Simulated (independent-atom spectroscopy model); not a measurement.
# X-ray reflectivity of SiO₂ / MgO

Calculated: specular X-ray reflectivity by Parratt recursion with Névot-Croce roughness and Henke factors; no beam divergence or background; θ is the grazing angle of incidence, not 2θ. Photon energy 10000 eV; layers from the top.

```
layer  density (g/cm³)  thickness (nm)  roughness of its top (nm)
 SiO₂             1.99            15.8                       0.68
  MgO             3.58       substrate                       0.64
```

(θ (°), log₁₀ R): (0.100, -0.01), (0.150, -0.01), (0.200, -0.05), (0.250, -1.01), (0.300, -1.53), (0.350, -2.67), (0.400, -3.03), (0.450, -2.52), (0.500, -2.71), (0.550, -3.48), (0.600, -4.41), (0.650, -3.45), (0.700, -3.44), (0.750, -3.92), (0.800, -5.88), (0.850, -4.36), (0.900, -4.10), (0.950, -4.36), (1.000, -5.30), (1.050, -5.44), (1.100, -4.80), (1.150, -4.84), (1.200, -5.39), (1.250, -7.63), (1.300, -5.60), (1.350, -5.41), (1.400, -5.71), (1.450, -6.79), (1.500, -6.64), (1.550, -6.09), (1.600, -6.17), (1.650, -6.76), (1.700, -8.62), (1.750, -6.90), (1.800, -6.76), (1.850, -7.08), (1.900, -8.25), (1.950, -7.95), (2.000, -7.47), (2.050, -7.58), (2.100, -8.21)

The reflectivity stays below one half from 0.25° on. Away from its ends the grid shows 8 minima deeper than 0.02 in log₁₀ R, and log₁₀ R is -8.2 at 2.1°.
